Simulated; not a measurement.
VBi2Te4:
```
CELL_PARAMETERS angstrom
      2.13473     1.23248    13.37685
     -2.13473     1.23248    13.37685
      0.00000    -2.46497    13.37685
ATOMIC_POSITIONS crystal
  V  0.00000 0.00000 0.00000
  Bi 0.57808 0.57808 0.57808
  Bi 0.42192 0.42192 0.42192
  Te 0.86750 0.86750 0.86750
  Te 0.13250 0.13250 0.13250
  Te 0.70153 0.70153 0.70153
  Te 0.29847 0.29847 0.29847
```
The run is spin-polarised; directions of the spins, atom by atom: ↑ 0 0 0 0 0 0.

Relaxed with PBE+D3(BJ). Special points in fractions of this cell's reciprocal vectors: Γ (0.000, 0.000, 0.000); T (0.500, 0.500, 0.500); H2 (0.828, 0.172, 0.500); H0 (0.500, -0.172, 0.172); L (0.500, 0.000, 0.000); S0 (0.336, -0.336, 0.000); S2 (0.664, 0.000, 0.336); F (0.500, 0.000, 0.500).

List the band energies nearest the Fermi level at these points for plane-wave PAW PBE+D3(BJ).

In eV from the Fermi level; about four levels below and three above (degenerate sets whole), none deeper than 8.9 eV; points with the same levels are listed once.

```csv
k,below,above
Γ ↑,-0.69 -0.69 -0.41 -0.31,0.23 0.23 0.25
T ↑,-0.87 -0.69 -0.69 -0.30,0.53 0.55 0.55
H2 ↑,-1.96 -0.71 -0.31 -0.29,0.61 0.68 1.11
L ↑,-1.52 -0.81 -0.47 -0.40,0.38 0.43 0.65
S0 ↑,-1.90 -0.71 -0.30 -0.29,0.54 0.86 0.87
F ↑,-1.95 -0.84 -0.47 -0.40,0.40 0.72 0.92
Γ ↓,-2.04 -1.20 -1.20 -0.42,0.32 0.35 0.35
T ↓,-1.47 -1.30 -1.30 -0.83,0.58 0.66 0.66
H2 ↓,-2.73 -2.61 -1.90 -1.70,0.66 1.05 1.19
L ↓,-2.30 -2.24 -2.09 -1.46,0.49 0.72 0.82
S0 ↓,-3.01 -2.33 -2.07 -1.66,0.65 1.04 1.18
F ↓,-2.57 -2.31 -2.02 -1.81,0.61 0.82 0.82
```

Space group R-3m. The start of the workflow was typed in or built on a structure type; neither database checked (COD, Materials Project) lists it. Whether it is the stable phase at ambient conditions was not checked. Symmetry was held in the PBE+D3(BJ) relaxation; whether a distortion lowers the energy is not shown. Spin order of the final state: ferromagnetic, the only order run, not a proven ground state. The cell computed holds one magnetic atom, so no antiferromagnetic order was within reach. No Hubbard U is applied. On the 11×11×11 mesh the Fermi level lies in a gap of about 0.15 eV; where in the gap it sits is set by the smearing, not by the material. Spin–orbit coupling is left out wherever it is not named.

Potentials: the earlier of the program's two PAW sets.
